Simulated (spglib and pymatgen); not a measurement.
# Si$_{2}$Mo: one structure

```yaml
crystal:
  lattice:
    - [4.58547, 0.00000, 0.00000]
    - [-2.29274, 3.97113, 0.00000]
    - [0.00000, 0.00000, 6.57976]
  atoms:
    - { symbol: Si, position: [0.16387, 0.83613, 0.83333] }
    - { symbol: Si, position: [0.32774, 0.16387, 0.16667] }
    - { symbol: Si, position: [0.16387, 0.32774, 0.50000] }
    - { symbol: Si, position: [0.83613, 0.16387, 0.83333] }
    - { symbol: Si, position: [0.67226, 0.83613, 0.16667] }
    - { symbol: Si, position: [0.83613, 0.67226, 0.50000] }
    - { symbol: Mo, position: [0.50000, 0.00000, 0.50000] }
    - { symbol: Mo, position: [0.50000, 0.50000, 0.83333] }
    - { symbol: Mo, position: [0.00000, 0.50000, 0.16667] }
```

**Question.** Give the reciprocal lattice vectors (with 2π) and the volume of the Brillouin zone.

**Answer.** rows in 1/Å:
```
1.3702  0.7911  0.0000
0.0000  1.5822  0.0000
0.0000  0.0000  0.9549
```

Zone volume 2.070 Å⁻³.

**Question.** How many irreducible k-points remain of a Γ-centred 8×8×5 mesh, with time reversal?

**Answer.** 30 of 320.

The structure is the DFT-relaxed one (GGA, GGA+U or r2SCAN) of Materials Project entry mp-8938. By spglib and pymatgen, symprec 0.01 Å.
